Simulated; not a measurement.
CdTe (wurtzite, P6_3mc) at seven volumes, plane-wave PAW r²SCAN, shape and atoms relaxed at each. One row is withheld.

```csv
V (Å³/atom),P (GPa),gap on the k-mesh (eV)
32.119,4.69,1.51
33.178,2.86,1.42
34.237,1.31,1.31
35.296,0.00,1.21
36.355,?,?
37.414,-2.04,1.01
38.473,-2.83,0.93
```

Question: Fit the shown pressures and predict the withheld one.

Answer: P = (3/2)B₀(x^(7/2) − x^(5/2))[1 + (3/4)(B′ − 4)(x − 1)] with x = (V₀/V)^(2/3). Least squares on the six rows gives V₀ = 35.298 Å³/atom, B₀ = 40.0 GPa, B′ = 4.58. At V = 36.355, x = 0.9805 and P = -1.10 GPa. The run itself gave -1.11 GPa.

Question: Do the same for the gap.

Answer: A parabola in y = ln(V/V₀) gives E_g = 1.21 + (-3.3)y + (-1)y² eV; at y = 0.0295 that is 1.11 eV. The run gave 1.11 eV.

The first step of the workflow began from a Materials Project structure, measured or hypothetical; the Crystallography Open Database copy checked does not list it. It is not the phase usual at ambient conditions (space group No. 216). The cell was relaxed with r²SCAN under the symmetry of its start; of distortions, only those at the zone centre were tested. Spin–orbit coupling is left out wherever it is not named.

Potentials: the earlier of the program's two PAW sets. The files were generated under PBE; for other functionals the program regenerates the frozen cores, and for LDA and PBEsol the local potential too.
